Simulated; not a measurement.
ZrSe2 (CdI2 type)

```
ZrSe2
1.0
    3.78852     0.00000     0.00000
   -1.89426     3.28095     0.00000
    0.00000     0.00000     6.18210
Zr Se
1 2
Direct
  0.00000   0.00000   0.00000
  0.33333   0.66667   0.25371
  0.66667   0.33333   0.74629
```

The slice is a (1 -1 0 0) plane (indices of the conventional cell) through the point (0.667, 0.333, 0.746) (fractional), spanned by u = [110] and v = [001] in vectors of this cell: u (3.79 Å) and v (6.18 Å, at 90° to u). It covers one period; positions are fractions (u, v).

The numbers are results of r2SCAN+rVV10 (plane waves to 500 eV, PAW, scalar-relativistic), not measurements. k mesh 10×10×6. Near the nuclei the fields are pseudised (PAW); where an atom keeps semicore shells as valence, they peak there. ZrSe2 is run without spin polarisation. ZrSe2 was relaxed with its symmetry unable to fall.

Three fields on this plane, each scaled to ten steps between its own extremes (0 low, 9 high; the total valence density on a logarithmic scale, the potential cut 8 eV below its top; x marks points blanked near nuclei; v = 0 in the bottom row):

Map A
```
|xxxx52100125xxx|
|xxxx42000024xxx|
|xxx6310000136xx|
|986310000001368|
|443110000001134|
|111000000000011|
|000000000000000|
|000001111110000|
|000001222210000|
|000012333321000|
|000012344321000|
|000012444421000|
|000012444421000|
|000012344321000|
|000011233211000|
|000001122110000|
|000000111100000|
|221100000000112|
|443210000001234|
|876421000012467|
|xxx6321001236xx|
|xxxx42100124xxx|
|xxxx52100125xxx|
|xxxx52100125xxx|
```

Map B
```
|xxxx05788750xxx|
|xxxx16899861xxx|
|xxx0589999850xx|
|002579999997520|
|567899999999876|
|889999999999998|
|999999999999999|
|999998888889999|
|999987666678999|
|999876433467899|
|999874200247899|
|998764100146789|
|888753100135788|
|887653100135678|
|776541000014567|
|776420000002467|
|765410000001456|
|665310000001356|
|444310000001344|
|000220000002200|
|xxx0121001210xx|
|xxxx03333330xxx|
|xxxx03555530xxx|
|xxxx04677640xxx|
```

Map C
```
|xxxx10000001xxx|
|xxxx10000001xxx|
|xxx2000000002xx|
|432100000000123|
|211000000000011|
|100000000000000|
|000000000000000|
|000000000000000|
|000000000000000|
|000000111100000|
|000000111100000|
|000001122110000|
|000011222211000|
|001112222221110|
|011222211222211|
|111233211233211|
|011234433443211|
|001235788753210|
|000124799742100|
|000123688632100|
|xxx1124554211xx|
|xxxx12333321xxx|
|xxxx11222211xxx|
|xxxx11111111xxx|
```

Question: Assign the maps to these fields: density of the lowest conduction band (whole band as if filled, smooth part); density of the highest valence band (whole band, smooth part); electrostatic potential energy of an electron, from the cell's mean.

Answer: A is the density of the highest valence band (whole band, smooth part); B is the electrostatic potential energy of an electron, from the cell's mean; C is the density of the lowest conduction band (whole band as if filled, smooth part).
